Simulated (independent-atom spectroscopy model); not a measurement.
# X-ray reflectivity of TiSi₂ / Nb / SiO₂ / SiC

Simulated: specular X-ray reflectivity by Parratt recursion with Névot-Croce roughness and Henke factors; no beam divergence or background; θ is the grazing angle of incidence, not 2θ. Photon energy 8047.8 eV; layers from the top.

```tsv
layer	density (g/cm³)	thickness (nm)	roughness of its top (nm)
TiSi₂	3.84	23.4	0.26
Nb	7.44	8.44	0.92
SiO₂	1.95	3.52	0.16
SiC	3.21	substrate	0.38
```

```
θ (°)  log₁₀ R
 0.08    -0.01
 0.11    -0.02
 0.14    -0.02
 0.17    -0.03
  0.2    -0.04
 0.23    -0.06
 0.26    -0.10
 0.29    -0.25
 0.32    -1.77
 0.35    -0.44
 0.38    -0.63
 0.41    -1.34
 0.44    -0.97
 0.47    -0.92
  0.5    -1.35
 0.53    -2.37
 0.56    -1.77
 0.59    -1.77
 0.62    -2.53
 0.65    -2.80
 0.68    -2.10
 0.71    -2.22
 0.74    -3.08
 0.77    -2.65
  0.8    -2.17
 0.83    -2.21
 0.86    -2.69
 0.89    -3.46
 0.92    -2.74
 0.95    -2.58
 0.98    -2.88
 1.01    -4.06
 1.04    -3.61
 1.07    -3.12
  1.1    -3.24
 1.13    -4.07
 1.16    -4.01
 1.19    -3.33
 1.22    -3.25
 1.25    -3.62
 1.28    -5.51
 1.31    -3.80
 1.34    -3.37
 1.37    -3.40
  1.4    -3.89
 1.43    -5.19
 1.46    -3.80
 1.49    -3.53
 1.52    -3.71
 1.55    -4.64
```

The reflectivity stays below one half from 0.32° on. Away from its ends the grid shows 10 minima deeper than 0.02 in log₁₀ R, and log₁₀ R is -4.6 at 1.55°.
